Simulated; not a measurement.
**Cd$_{3}$Ir: energy from the work of forces and stress**

```
CELL_PARAMETERS angstrom
-2.06041 2.06041 4.40893
2.06041 -2.06041 4.40893
2.06041 2.06041 -4.40893
ATOMIC_POSITIONS crystal
Cd 0.75000 0.25000 0.50000
Cd 0.25000 0.75000 0.50000
Cd 0.50000 0.50000 0.00000
Ir 0.00000 0.00000 0.00000
```

Theory: DFT PBEsol, scalar-relativistic, plane waves, PAW.

Plane waves to 420 eV, a k mesh through Γ of 14×14×14 on the computed 4-atom cell and Gaussian smearing (0.10 eV); no spin polarisation.

At the start the stress (GPa, compression positive, xx yy zz yz xz xy) is -6.50 -6.50 -7.20 0.00 0.00 0.00 and all forces are under 0.005 eV/Å. Each variant moves atoms by u and then strains the cell by ε, so an atom ends at (r + u)(1 + ε); shears are tensor components, each standing twice in ε. The starting volume is 74.87 Å³.

Variant 1: strain (xx yy zz yz xz xy, %) 2.26 2.26 5.26 0.00 0.00 0.00. There the stress is -12.74 -12.74 -14.29 0.00 0.00 0.00 GPa.

Variant 2: strain (xx yy zz yz xz xy, %) -2.00 -2.00 -5.00 0.00 0.00 0.00. There the stress is 3.90 3.90 4.77 0.00 0.00 0.00 GPa.

Variant 3: strain (xx yy zz yz xz xy, %) -0.39 -0.39 2.61 0.00 0.00 0.00. There the stress is -7.46 -7.46 -9.66 0.00 0.00 0.00 GPa.

Variant 4: strain (xx yy zz yz xz xy, %) 3.83 3.83 0.83 0.00 0.00 0.00, moves (Å) Cd1 (0.000, 0.000, 0.033); Cd2 (0.000, 0.000, 0.033); Cd3 (0.000, 0.000, 0.038); Ir4 (0.000, 0.000, -0.104). There the stress is -12.60 -12.60 -11.84 0.00 0.00 0.00 GPa and the forces (eV/Å) are Cd1 (0.00, 0.00, -0.07); Cd2 (0.00, 0.00, -0.07); Cd3 (0.00, 0.00, 0.03); Ir4 (0.00, 0.00, 0.10).

Task: Estimate each change of free energy from forces and stresses by the trapezoid rule along the path (r + tu)(1 + tε), t from 0 to 1, and compare with the computed change.

Result: The derivative of the energy along the path is −F·u(1 + tε) for the atoms and −V σ(1 + tε)⁻¹ : ε for the cell, with F, σ and V taken at t (σ positive in compression; 1 eV/Å³ = 160.2 GPa). Averaging t = 0 and t = 1 gives, in meV per atom:
```tsv
variant	work on atoms	work on cell	sum	computed
1	0.0	121.2	121.2	124.9
2	0.0	-14.4	-14.4	-18.4
3	0.0	19.1	19.1	19.2
4	1.7	97.7	99.3	103.5
```

The rule is exact for a quadratic energy surface and overshoots a term ct³ by c/2, so the difference between the last two columns measures the net anharmonic part along the path (terms of opposite sign can cancel, and the finite basis adds a little): 0 to 22 % here.

Spin–orbit coupling is left out, which can shift energies with elements as heavy as these.

Timing: 5 timed runs behind this (PBEsol single point; inputs of 4 atoms) needed 72 s to 2.1 min of wall time each (median 94 s), on one thread (processor not recorded). The program was a development build.
